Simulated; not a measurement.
Input:

Input:
```yaml
crystal:
  lattice:
    - [4.0685938774, 0.0, 0.0]
    - [0.0, 4.0685938774, 0.0]
    - [0.0, 0.0, 4.0685938774]
  atoms:
    - { symbol: Cs, position: [0.0, 0.0, 0.0] }
    - { symbol: Cl, position: [0.5, 0.5, 0.5] }
kpoints:
  mp_grid: { grid: [5, 5, 5] }
hamiltonian:
  xc: hse06
  pseudopotentials: { paw: { folder: ./paw }, kind: paw }
scf:
  n_extra_bands: 6
  occupations: { method: fixed }
output:
  eigenvalues: true
  eigenstates:
    e_range: [-9.0, 15.8]
    kpoints:
      - [0.0, 0.0, 0.0]  # VBM
      - [0.0, 0.0, 0.0]  # CBM
      - [0.0, 0.0, 0.0]  # GAMMA
      - [0.5, 0.5, 0.5]  # R
      - [0.5, 0.5, 0.0]  # M
      - [0.0, 0.5, 0.0]  # X
```

Output (shortened):

```
Pseudopotential: Cs, paw, valence charge 9
Pseudopotential: Cl, paw, valence charge 7
Functional definition: HSE06
davidson cushion auto → on  (no smearing: the cushion is to keep the highest requested band from converging to the state above it …
Crystal: 2 atoms, lattice volume = 67.349 Å³
Basis set: ecut = 420 eV, 1357 PW (Γ)
Bands: 14, of which v1, the nominal top of the filled ones, is band 8 counted from 1 (7 counted from 0)
Symmetry: 48 space group operations
Space group: Pm-3m (ITA 221), of the structure as read, at distance tolerance 4.1e-5 Å
k-points: 10 of 125
SCF iter   1: F=—  HF=-6754.801054 eV  |F-HF|=—  |Δ(HF+E_count)|=         —  Δρ=3.71e-2  dr2=1.64e0  ethr=1.00e-1  ⟨swp⟩=6.4  Hψ=547  notcnv=0
preconditioner: auto → none
iter 2 solved again at ethr=8.13e-4 eV; its pass at ethr=1.03e-2 eV (dr2=1.30e-1 eV) is discarded
SCF iter   2: F=—  HF=-6754.267105 eV  |F-HF|=—  |Δ(HF+E_count)|=   5.34e-1  Δρ=1.17e-2  dr2=1.30e-1  ethr=8.13e-4  ⟨swp⟩=3.6  Hψ=806  notcnv=0
SCF iter   3: F=—  HF=-6754.234257 eV  |F-HF|=—  |Δ(HF+E_count)|=   3.28e-2  Δρ=4.03e-3  dr2=9.25e-3  ethr=8.13e-4  ⟨swp⟩=3.0  Hψ=351  notcnv=0
SCF iter   4: F=-6754.238601 eV  HF=-6754.238347 eV  |F-HF|=2.54e-4  |Δ(HF+E_count)|=   4.09e-3  Δρ=8.42e-4  dr2=2.83e-4  ethr=5.78e-5  ⟨swp⟩=4.3  Hψ=469  notcnv=0
SCF 1 stopped early in 4 iterations: F = -6754.238601 eV  dr2 = 2.83e-4
Crystal: 2 atoms, lattice volume = 67.349 Å³
Exchange kernel: α = 0.2500, screened, ω = 0.2079 Å⁻¹, Wigner–Seitz truncation, v(0) = 1045.6082 eV·Å³, q-mesh 5×5×5, nearest image of the exchange supercell L …
Frozen-core exchange: fock
SCF iter   1: F=—  HF=-6759.987708 eV  |F-HF|=—  |Δ(HF+E_count)|=         —  Δρ=2.85e-3  dr2=4.31e-3  ethr=1.77e-5  ⟨swp⟩=7.6  Hψ=709  notcnv=0
preconditioner: auto → none
SCF iter   2: F=—  HF=-6759.987129 eV  |F-HF|=—  |Δ(HF+E_count)|=   5.79e-4  Δρ=1.32e-3  dr2=9.01e-4  ethr=1.77e-5  ⟨swp⟩=3.0  Hψ=380  notcnv=0
SCF iter   3: F=—  HF=-6759.988881 eV  |F-HF|=—  |Δ(HF+E_count)|=   1.75e-3  Δρ=1.62e-4  dr2=1.49e-5  ethr=4.51e-6  ⟨swp⟩=3.5  Hψ=431  notcnv=0
SCF iter   4: F=-6759.988896 eV  HF=-6759.988896 eV  |F-HF|=4.62e-7  |Δ(HF+E_count)|=   1.56e-5  Δρ=4.07e-5  dr2=9.36e-7  ethr=8.38e-8  ⟨swp⟩=5.0  Hψ=549  notcnv=0
SCF 2 stopped early in 4 iterations: F = -6759.988896 eV  dr2 = 9.36e-7
hybrid outer 1: dexx = +1.901e-3 eV, tail = 7.08e-6 eV
Crystal: 2 atoms, lattice volume = 67.349 Å³
Exchange kernel: α = 0.2500, screened, ω = 0.2079 Å⁻¹, Wigner–Seitz truncation, v(0) = 1045.6082 eV·Å³, q-mesh 5×5×5, nearest image of the exchange supercell L …
Frozen-core exchange: fock
SCF iter   1: F=—  HF=-6759.988971 eV  |F-HF|=—  |Δ(HF+E_count)|=         —  Δρ=2.41e-5  dr2=1.42e-7  ethr=2.21e-7  ⟨swp⟩=3.0  Hψ=332  notcnv=0
preconditioner: auto → none
SCF iter   2: F=-6759.988971 eV  HF=-6759.988971 eV  |F-HF|=3.83e-9  |Δ(HF+E_count)|=   3.93e-8  Δρ=1.16e-5  dr2=3.17e-8  ethr=7.71e-10  ⟨swp⟩=5.0  Hψ=574  notcnv=0
SCF 3 converged in 2 iterations: F = -6759.988971 eV  dr2 = 3.17e-8
hybrid outer 2: dexx = +1.112e-7 eV, tail = 6.60e-8 eV, Δε = 1.00e-3 eV (about 1.03e-4 eV left of the loop's levels)
NSCF: frozen V_eff on 6 k-points
hybrid SCF converged: 2 outer / 6 inner (+4 warm-up), last move |dexx| = 1.11e-7 eV, tail = 6.60e-8 eV
Stability not checked (fock_operator)
Free energy (F): -6759.988971 eV
Frozen-core exchange: fock
Harris-Foulkes:  -6759.988971 eV  (|F-HF|=3.83e-9)
Internal energy: -6759.988971 eV  (E = F + TS)
E sigma→0 (E₀):  -6759.988971 eV
Fermi energy:    2.437400 eV
--- Per-component energies (eV) ---
  E_band       = -69.265119
  E_kinetic    = 298.489617
  E_local      = -399.748433  (includes V_loc(G=0)·N_el)
  E_nonlocal   = 54.097019
  E_hartree    = 133.021507
  E_xc         = -231.667933
  E_vxc        = -205.228149  (∫ρ·V_xc dr)
  E_exx        = -31.631201  (= α·E_x^exact, valence–valence)
  E_paw        = -5750.754240  (= ΣΔE_a)
  E_vpaw       = -19.655533  (= ΣTr[D̂ρ^β])
  E_aug_tail   = 0.000107  (compensation charges beyond the density's cutoff)
  E_ewald      = -831.526459
  E_core_change = -0.268955  (= ΣΔE_core)
  E_smearing   =  0.000000  (= −TS)
  E_closure    = 0.000000  (closes the sum)
  Σ components = -6759.988971   (vs F -6759.988971, Δ=0.00e0)
  [band-id]    e_kinetic+e_local+e_nonlocal+2·e_hartree+e_vxc+2·e_exx+e_vpaw+e_augmentation_tail = -69.264760   (vs E_band -69.265119, Δ=3.59e-4)
--- Band table (eV; the first three rows and the last of 10) ---
  k-point 0: bands = ["-18.0697", "-10.9572", "-3.5276", "-3.5276", "-3.5276", "2.4374", "2.4374", "2.4374", "9.0804", "9.0804", "9.2285", "14.1695", "14.1695", "14.1695"]
  k-point 1: bands = ["-18.0320", "-10.9778", "-3.7497", "-3.4648", "-3.4648", "1.9242", "2.3407", "2.3407", "9.3668", "9.9713", "10.2591", "13.8452", "13.8452", "14.4186"]
  k-point 2: bands = ["-17.9695", "-11.0167", "-4.0615", "-3.3583", "-3.3583", "1.2326", "2.1759", "2.1759", "10.0501", "11.3999", "12.5003", "13.1460", "13.6568", "13.6568"]
  k-point 9: bands = ["-17.8081", "-10.7959", "-4.1407", "-4.0944", "-4.0944", "1.3276", "1.3276", "1.5346", "11.7214", "12.4390", "12.4390", "13.9058", "13.9058", "14.0748"]
```

Cost: about 110 core-seconds (a rough figure) on shared cores.

The points marked VBM and CBM come from a semilocal run.

The PBEsol relaxation kept the symmetry of its start. Spin–orbit coupling is left out wherever it is not named.

Potentials: the earlier of the program's two PAW sets. The files were generated under PBE; for other functionals the program regenerates the frozen cores, and for LDA and PBEsol the local potential too.

The program is a plane-wave DFT code.
